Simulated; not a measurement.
A starting guess for PbS:

```yaml
crystal:
  lattice:
    - [4.36085, 0.00000, 0.00000]
    - [-2.18042, 3.77660, 0.00000]
    - [0.00000, 0.00000, 6.07795]
  atoms:
    - { symbol: Pb, position: [0.00000, 0.00000, 0.00000] }
    - { symbol: Pb, position: [0.00000, 0.00000, 0.50000] }
    - { symbol: S, position: [0.33333, 0.66667, 0.25000] }
    - { symbol: S, position: [0.66667, 0.33333, 0.75000] }
```

Task: What pressure does plane-wave PAW PBEsol find here?

Result: 4.0 GPa.

Task: Cell and atoms are relaxed under the start's symmetry. What changes?

Result: The volume grows by 3.9 % and the energy changes by -178 meV/atom; space group P6_3/mmc. Structure at the end of this first relaxation, on a coarse k-mesh:
```yaml
crystal:
  lattice:
    - [4.06433, 0.00000, 0.00000]
    - [-2.03217, 3.51982, 0.00000]
    - [0.00000, 0.00000, 7.27027]
  atoms:
    - { symbol: Pb, position: [0.00000, 0.00000, 0.00000] }
    - { symbol: Pb, position: [0.00000, 0.00000, 0.50000] }
    - { symbol: S, position: [0.33333, 0.66667, 0.25000] }
    - { symbol: S, position: [0.66667, 0.33333, 0.75000] }
```

The cell is a constructed one: a structure type filled with these elements; neither database checked (COD, Materials Project) lists it. It is not the phase usual at ambient conditions (space group No. 225). Symmetry was held in the PBEsol (later HSE06) relaxation; its stability against distortions is not shown here. Scalar-relativistic: spin–orbit coupling is off unless named, which matters more the heavier the elements.

Potentials: the later of the program's two PAW sets.
